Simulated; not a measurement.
ScF3 (ReO3 type, space group No. 221) is relaxed with plane-wave PAW PBEsol. What lattice parameters of the conventional cell result?

a = 4.020 Å.

Is it a metal or does it have a gap at this level?

A gap of 6.26 eV, indirect.

Space group Pm-3m (ReO3 type). The first step of the workflow began from a Materials Project structure, measured or hypothetical; the Crystallography Open Database files this formula in space group No. 221, but the cells were not matched. Whether it is the stable phase at ambient conditions was not checked. The cell was relaxed with PBEsol under the symmetry of its start; its stability against distortions is not shown here. No spin polarisation was allowed.

Potentials: the later of the program's two PAW sets.
